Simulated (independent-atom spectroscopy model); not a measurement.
Calculated: angle-resolved photoelectron peak ratio of a uniform film on a substrate, with effective attenuation lengths from TPP-2M inelastic mean free paths (nominal band gaps) corrected for elastic scattering by the single-scattering albedo, Dirac-Hartree-Slater cross sections, magic-angle geometry in the dipole approximation. Angles are from the surface normal. Film Nb (8.15 g/cm³) on GaN (6.15 g/cm³), photon energy 5414.7 eV, peaks Nb 2p3/2 (film) and Ga 2s (substrate).

Attenuation lengths: 3.87 nm for the film peak in the film, 5.07 nm for the substrate peak in the film and 5.36 nm in the substrate.

Question: The model is R = R∞·[1 − exp(−d/(L_f cos θ))]/exp(−d/(L_s cos θ)), with L_f and L_s the lengths of the film and substrate peaks in the film, and R∞ = 2.913 the ratio of the two bulk signals. How thick is the film?

```
emission angle (°)  film/substrate ratio
                 0                 0.896
                10                 0.911
                20                 0.958
                30                  1.05
                40                  1.20
                45                  1.31
                50                  1.46
                55                  1.66
```

Answer: d = 1.1 nm. At normal emission 1 − exp(−d/L_f) = 0.248 and exp(−d/L_s) = 0.805, which gives R ≈ 0.896.
